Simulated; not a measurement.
BaZrS$_{3}$:
```yaml
crystal:
  lattice:
    - [7.12908, 0.00000, 0.00000]
    - [0.00000, 10.02557, 0.00000]
    - [0.00000, 0.00000, 7.03879]
  atoms:
    - { symbol: Ba, position: [0.04648, 0.25000, 0.00982] }
    - { symbol: Ba, position: [0.95352, 0.75000, 0.99018] }
    - { symbol: Ba, position: [0.45352, 0.75000, 0.50982] }
    - { symbol: Ba, position: [0.54648, 0.25000, 0.49018] }
    - { symbol: Zr, position: [0.00000, 0.00000, 0.50000] }
    - { symbol: Zr, position: [0.50000, 0.00000, 0.00000] }
    - { symbol: Zr, position: [0.50000, 0.50000, 0.00000] }
    - { symbol: Zr, position: [0.00000, 0.50000, 0.50000] }
    - { symbol: S, position: [0.99417, 0.25000, 0.56279] }
    - { symbol: S, position: [0.00583, 0.75000, 0.43721] }
    - { symbol: S, position: [0.50583, 0.75000, 0.06279] }
    - { symbol: S, position: [0.49417, 0.25000, 0.93721] }
    - { symbol: S, position: [0.21142, 0.96716, 0.78853] }
    - { symbol: S, position: [0.78858, 0.03284, 0.21147] }
    - { symbol: S, position: [0.28858, 0.03284, 0.28853] }
    - { symbol: S, position: [0.71142, 0.96716, 0.71147] }
    - { symbol: S, position: [0.71142, 0.53284, 0.71147] }
    - { symbol: S, position: [0.28858, 0.46716, 0.28853] }
    - { symbol: S, position: [0.78858, 0.46716, 0.21147] }
    - { symbol: S, position: [0.21142, 0.53284, 0.78853] }
```

Relaxed with r²SCAN. Special points in fractions of this cell's reciprocal vectors: Γ (0.000, 0.000, 0.000); X (0.500, 0.000, 0.000); S (0.500, 0.500, 0.000); Y (0.000, 0.500, 0.000); Z (0.000, 0.000, 0.500); U (0.500, 0.000, 0.500); R (0.500, 0.500, 0.500); T (0.000, 0.500, 0.500).

**Question.** List the band energies nearest the valence-band maximum at these points for DFT-r²SCAN with spin–orbit coupling with PAW potentials.

**Answer.** In eV from the valence-band maximum; about four levels below and three above (degenerate sets whole), none deeper than 8.9 eV; points with the same levels are listed once.

```
k                                            below                                    above
-  -----------------------------------------------  ---------------------------------------
Γ                            -0.03 -0.03 0.00 0.00                      1.31 1.31 1.38 1.38
X                          -0.24 -0.24 -0.24 -0.24                      2.32 2.32 2.32 2.32
S                          -0.34 -0.34 -0.34 -0.34  2.73 2.73 2.73 2.73 2.73 2.73 2.73 2.73
Y                          -0.20 -0.20 -0.20 -0.20                      1.48 1.48 1.48 1.48
Z                          -0.30 -0.30 -0.30 -0.30                      2.36 2.36 2.36 2.36
U                          -0.05 -0.05 -0.05 -0.05                      1.43 1.43 1.43 1.43
R  -0.37 -0.37 -0.37 -0.37 -0.37 -0.37 -0.37 -0.37                      2.44 2.44 2.44 2.44
T                          -0.30 -0.30 -0.30 -0.30                      2.67 2.67 2.67 2.67
```

Space group Pnma. The cell was relaxed with r²SCAN under the symmetry of its start. No spin polarisation was allowed.

Potentials: the later of the program's two PAW sets.
